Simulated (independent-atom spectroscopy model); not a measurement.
Model calculation of the refractive index n = 1 − δ + i β from Henke atomic scattering factors, independent atoms; the tables cover 30 eV to 30 keV.

The intended calculation: LiFeS₂O₈, density 2.991 g/cm³, photon energy 524.9 eV.

Q: This was typed. What does the program do?

```yaml
formula: LiFeS2O8
density: 2.991   # g/cm3
photon_energy: 12   # eV
```

A: It refuses the input: photon energy outside the tables. The typed 12 eV is below 30 eV. The sound input gives δ = 1.384e-03 and β = 2.707e-04.
